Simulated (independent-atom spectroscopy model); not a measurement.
# X-ray reflectivity of CdTe / SiC

Calculated: specular X-ray reflectivity by Parratt recursion with Névot-Croce roughness and Henke factors; no beam divergence or background; θ is the grazing angle of incidence, not 2θ. Photon energy 6930.3 eV; layers from the top.

| layer | density (g/cm³) | thickness (nm) | roughness of its top (nm) |
| --- | --- | --- | --- |
| CdTe | 5.52 | 38.9 | 0.4 |
| SiC | 3.21 | substrate | 0.13 |

```
θ (°)  log₁₀ R
 0.08    -0.03
 0.11    -0.04
 0.14    -0.05
 0.17    -0.07
  0.2    -0.09
 0.23    -0.11
 0.26    -0.13
 0.29    -0.17
 0.32    -0.23
 0.35    -0.37
 0.38    -0.67
 0.41    -0.89
 0.44    -1.20
 0.47    -1.33
  0.5    -1.42
 0.53    -1.73
 0.56    -1.79
 0.59    -1.78
 0.62    -2.03
 0.65    -2.24
 0.68    -2.13
 0.71    -2.18
 0.74    -2.48
 0.77    -2.58
  0.8    -2.43
 0.83    -2.51
 0.86    -2.83
 0.89    -2.88
 0.92    -2.70
 0.95    -2.77
 0.98    -3.10
 1.01    -3.17
 1.04    -2.96
 1.07    -2.99
  1.1    -3.31
 1.13    -3.46
 1.16    -3.21
 1.19    -3.19
 1.22    -3.47
 1.25    -3.72
 1.28    -3.46
 1.31    -3.37
 1.34    -3.60
 1.37    -3.95
  1.4    -3.73
 1.43    -3.56
 1.46    -3.71
 1.49    -4.11
 1.52    -4.02
 1.55    -3.75
 1.58    -3.81
 1.61    -4.20
 1.64    -4.32
 1.67    -3.97
  1.7    -3.93
 1.73    -4.24
 1.76    -4.60
 1.79    -4.22
 1.82    -4.07
 1.85    -4.28
```

The reflectivity stays below one half from 0.35° on. Away from its ends the grid shows 10 minima deeper than 0.02 in log₁₀ R, and log₁₀ R is -4.3 at 1.85°.
